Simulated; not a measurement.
Ni (fcc (Cu type), space group No. 225) at seven volumes, plane-wave PAW PBEsol, scaled uniformly. One row is withheld.

| V (Å³/atom) | P (GPa) |
|---|---|
| 9.400 | 27.72 |
| 9.710 | 16.82 |
| 10.020 | 7.66 |
| 10.330 | -0.02 |
| 10.639 | -6.46 |
| 10.949 | -11.87 |
| 11.259 | ? |

Task: Fit the shown pressures and predict the withheld one.

Result: P = (3/2)B₀(x^(7/2) − x^(5/2))[1 + (3/4)(B′ − 4)(x − 1)] with x = (V₀/V)^(2/3). Least squares on the six rows gives V₀ = 10.329 Å³/atom, B₀ = 234 GPa, B′ = 4.81. At V = 11.259, x = 0.9441 and P = -16.40 GPa. The run itself gave -16.39 GPa.

Space group Fm-3m (fcc (Cu type)). The PBEsol relaxation kept the symmetry of its start. The workflow began spin-polarised and lost its moments. Textbook magnetic order: ferromagnetic.

Potentials: the earlier of the program's two PAW sets. The files were generated under PBE; for other functionals the program regenerates the frozen cores, and for LDA and PBEsol the local potential too.
